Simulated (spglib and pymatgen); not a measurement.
Simulated powder pattern, Fe Kα, λ = 1.93735 Å (kinematic, ideal powder, no thermal factors, no anomalous dispersion; the 14 strongest lines at most, above 1 %, up to 2θ = 90°):

```tsv
2θ (°)	I/Imax (%)
16.58	6.6
33.52	19
34.01	7.9
38.06	100
48.50	31
60.88	24
62.95	24
63.57	1.0
70.44	5.2
71.31	14
71.60	1.1
74.10	15
80.58	1.6
81.41	7.1
```

Q: Which structure gives this pattern?
A) TiB2, P6/mmm (No. 191), a = b = 3.0259 Å, c = 3.2288 Å, α = β = 90.00°, γ = 120.00°
B) MgTe, F-43m (No. 216), a = b = c = 6.4640 Å, α = β = γ = 90.00°
C) TiTe2, P-3m1 (No. 164), a = b = 3.8242 Å, c = 6.7183 Å, α = β = 90.00°, γ = 120.00°
D) TiAl, P4/mmm (No. 123), a = b = 2.8108 Å, c = 4.0664 Å, α = β = γ = 90.00°

A: C, TiTe2, P-3m1 (No. 164), a = b = 3.8242 Å, c = 6.7183 Å, α = β = 90.00°, γ = 120.00°

Other candidates: TiAl, DFT-relaxed, Materials Project mp-1953; TiB2, DFT-relaxed, Materials Project mp-1145; MgTe, DFT-relaxed, Materials Project mp-13033.

The structure is the DFT-relaxed one (GGA, GGA+U or r2SCAN) of Materials Project entry mp-1907. Analysis: spglib and pymatgen, 0.01 Å.
